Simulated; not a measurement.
ThPdSi (BaPtSb-type structure)

Computed with an electronic-structure code (plane waves, PAW, 420 eV cutoff): PBEsol, scalar-relativistic, no spin polarisation, Γ-centred 8×8×8 mesh, 0.05 eV Gaussian smearing; PAW files: the program's generated set soft_2.

```yaml
crystal:
  lattice:
    - [4.33410, 0.00000, 0.00000]
    - [-2.16705, 3.75344, 0.00000]
    - [0.00000, 0.00000, 3.74713]
  atoms:
    - { symbol: Th, position: [0.00000, 0.00000, 0.00000] }
    - { symbol: Pd, position: [0.66667, 0.33333, 0.50000] }
    - { symbol: Si, position: [0.33333, 0.66667, 0.50000] }
```

The start was a prototype's sites filled with these elements, not a measured cell.

The cell above was scaled in volume, and shape and atoms were relaxed at each volume within its symmetry. Energies are counted from the cell above.

```csv
V (Å³/atom),ΔE (meV/atom),P (GPa)
19.51,13.4,5.4
19.91,3.3,2.6
20.32,0.0,0.1
20.73,2.8,-2.2
21.13,11.3,-4.3
```

Task: What do the points give for the equilibrium volume, the bulk modulus and its pressure derivative (third-order Birch–Murnaghan)?

Result: V0 = 20.33 Å³/atom, B0 = 121 GPa, B0′ = 3.9.

B0·V0 = 121.2 GPa × 20.33 Å³ = 15.38 eV/atom sets the scale: near the minimum ΔE ≈ ½ B0 V0 x², with x = V/V0 − 1, and a pressure of 1.2 GPa squeezes the volume by about 1 %. At the ends of the curve: x = −4.0 % predicts 12.5 meV/atom and the run gives 13.4; x = +4.0 % predicts 12.1 meV/atom and the run gives 11.3. The curve is steeper than the parabola on the compressed side and flatter on the expanded side: the bulk modulus rises with pressure.

For elements this heavy, spin–orbit coupling would shift levels and gaps; it isn't included here. The run is a metal.

Wall-clock times with 3 atoms in the input, where recorded: PBEsol fixed-volume relaxation (4 runs), 6.3 to 7.7 s each; PBEsol single point, 9.3 s. They ran on 4 threads of Arm Neoverse V2. Launch command: `dft run input.yaml --threads 4 --pin off --max-ram 4096MiB --backend cpu --events-out ev --progress --plain --runs-dir out`. This isn't a like-for-like benchmark. The hosts were shared with other jobs. The program was a development build.
